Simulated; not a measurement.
A relaxation computed with an electronic-structure code, from input to last step.

```yaml
crystal:
  lattice:
    - [3.7037497373, 0.0, 0.0]
    - [0.0, 3.7037497373, 0.0]
    - [0.0, 0.0, 4.6800098582]
  atoms:
    - { symbol: Mg, position: [0.0, 0.5, 0.2351] }
    - { symbol: Mg, position: [0.5, 0.0, 0.7649] }
    - { symbol: Pd, position: [0.0, 0.0, 0.0] }
    - { symbol: Pd, position: [0.5, 0.5, 0.0] }
basis:
  ecutwfc: 420
kpoints:
  mp_grid: { grid: [6, 6, 4] }
hamiltonian:
  xc: pbe
scf:
  occupations: { method: gaussian, width: 0.1 }
  lower_state_search: "off"
output:
  forces: true
  stress: true
  eigenvalues: true
relax:
  adjacent_minimum: "off"
  f_tol: 0.04
  max_steps: 70
  cell: { stress_tol: 0.4 }
```

```bash
dft run input.yaml --threads 1 --pin off --max-ram 2560MiB --backend cpu --events-out ev --progress --plain --runs-dir out
```

All numbers below come from DFT PBE, scalar-relativistic, plane waves, PAW.

Of 13 frames 9 are shown, positions in Å and forces in eV/Å; the SCF threshold varies from step to step. Steps run on the plane waves of an earlier cell, with a Pulay correction in the pressure. The basis is chosen afresh for the last frame, the zero of the energies, and at times for earlier ones too; energy and pressure step there, also at an unchanged geometry. Here that happened at step 11 (-9 meV/atom, 1.2 GPa); the frames before carry an error of that size.

```xyz
4
Lattice="3.7037 0.0000 0.0000 0.0000 3.7037 0.0000 0.0000 0.0000 4.6800" Properties=species:S:1:pos:R:3:forces:R:3 pbc="T T T" step=1 free_energy_over_end_meV_per_atom=2037.19 pressure_GPa=64.82
Mg    0.0000    1.8519    1.1003    0.0000    0.0000    8.5243
Mg    1.8519    0.0000    3.5797    0.0000    0.0000   -8.5243
Pd    0.0000    0.0000    0.0000    0.0000    0.0000    0.0000
Pd    1.8519    1.8519    0.0000    0.0000    0.0000    0.0000
4
Lattice="3.8841 0.0000 0.0000 0.0000 3.8841 0.0000 0.0000 0.0000 4.7109" Properties=species:S:1:pos:R:3:forces:R:3 pbc="T T T" step=2 free_energy_over_end_meV_per_atom=1015.64 pressure_GPa=26.88
Mg    0.0000    1.9421    1.2601    0.0000    0.0000    4.4458
Mg    1.9421    0.0000    3.4508    0.0000    0.0000   -4.4458
Pd    0.0000    0.0000    0.0000    0.0000    0.0000    0.0000
Pd    1.9421    1.9421    0.0000    0.0000    0.0000    0.0000
4
Lattice="4.0287 0.0000 0.0000 0.0000 4.0287 0.0000 0.0000 0.0000 4.5136" Properties=species:S:1:pos:R:3:forces:R:3 pbc="T T T" step=4 free_energy_over_end_meV_per_atom=408.39 pressure_GPa=2.79
Mg    0.0000    2.0144    1.5613    0.0000    0.0000    1.4386
Mg    2.0144    0.0000    2.9523    0.0000    0.0000   -1.4386
Pd    0.0000    0.0000    0.0000    0.0000    0.0000    0.0000
Pd    2.0144    2.0144    0.0000    0.0000    0.0000    0.0000
4
Lattice="4.0643 0.0000 0.0000 0.0000 4.0643 0.0000 0.0000 0.0000 4.2843" Properties=species:S:1:pos:R:3:forces:R:3 pbc="T T T" step=5 free_energy_over_end_meV_per_atom=283.76 pressure_GPa=0.42
Mg    0.0000    2.0322    1.6278    0.0000    0.0000    1.0978
Mg    2.0322    0.0000    2.6566    0.0000    0.0000   -1.0978
Pd    0.0000    0.0000    0.0000    0.0000    0.0000    0.0000
Pd    2.0322    2.0322    0.0000    0.0000    0.0000    0.0000
4
Lattice="4.0914 0.0000 0.0000 0.0000 4.0914 0.0000 0.0000 0.0000 4.0558" Properties=species:S:1:pos:R:3:forces:R:3 pbc="T T T" step=6 free_energy_over_end_meV_per_atom=176.28 pressure_GPa=-0.03
Mg    0.0000    2.0457    1.6747    0.0000    0.0000    0.9027
Mg    2.0457    0.0000    2.3810    0.0000    0.0000   -0.9027
Pd    0.0000    0.0000    0.0000    0.0000    0.0000    0.0000
Pd    2.0457    2.0457    0.0000    0.0000    0.0000    0.0000
4
Lattice="4.2430 0.0000 0.0000 0.0000 4.2430 0.0000 0.0000 0.0000 3.5933" Properties=species:S:1:pos:R:3:forces:R:3 pbc="T T T" step=8 free_energy_over_end_meV_per_atom=31.54 pressure_GPa=-0.65
Mg    0.0000    2.1215    1.6559    0.0000    0.0000    0.5588
Mg    2.1215    0.0000    1.9374    0.0000    0.0000   -0.5588
Pd    0.0000    0.0000    0.0000    0.0000    0.0000    0.0000
Pd    2.1215    2.1215    0.0000    0.0000    0.0000    0.0000
4
Lattice="4.2270 0.0000 0.0000 0.0000 4.2270 0.0000 0.0000 0.0000 3.4614" Properties=species:S:1:pos:R:3:forces:R:3 pbc="T T T" step=9 free_energy_over_end_meV_per_atom=18.40 pressure_GPa=3.53
Mg    0.0000    2.1135    1.7022    0.0000    0.0000    0.1376
Mg    2.1135    0.0000    1.7592    0.0000    0.0000   -0.1376
Pd    0.0000    0.0000    0.0000    0.0000    0.0000    0.0000
Pd    2.1135    2.1135    0.0000    0.0000    0.0000    0.0000
4
Lattice="4.2388 0.0000 0.0000 0.0000 4.2388 0.0000 0.0000 0.0000 3.5574" Properties=species:S:1:pos:R:3:forces:R:3 pbc="T T T" step=10 free_energy_over_end_meV_per_atom=10.89 pressure_GPa=-0.13
Mg    0.0000    2.1194    1.7779    0.0000    0.0000    0.0033
Mg    2.1194    0.0000    1.7795    0.0000    0.0000   -0.0033
Pd    0.0000    0.0000    0.0000    0.0000    0.0000    0.0000
Pd    2.1194    2.1194    0.0000    0.0000    0.0000    0.0000
4
Lattice="4.2741 0.0000 0.0000 0.0000 4.2741 0.0000 0.0000 0.0000 3.5273" Properties=species:S:1:pos:R:3:forces:R:3 pbc="T T T" step=13 free_energy_over_end_meV_per_atom=0.00 pressure_GPa=0.21
Mg    0.0000    2.1370    1.7636    0.0000    0.0000    0.0000
Mg    2.1370    0.0000    1.7636    0.0000    0.0000    0.0000
Pd    0.0000    0.0000    0.0000    0.0000    0.0000    0.0000
Pd    2.1370    2.1370    0.0000    0.0000    0.0000    0.0000
```

The start puts this composition into another compound's structure type, which needn't suit it. At the end the space group is P4/mmm (tolerance 0.05 Å).

Time: 44 s on 1 thread of Intel(R) Xeon(R) Platinum 8375C CPU @ 2.90GHz (Ice Lake), on a shared host, peak memory 0.41 GiB.

The k mesh is coarse.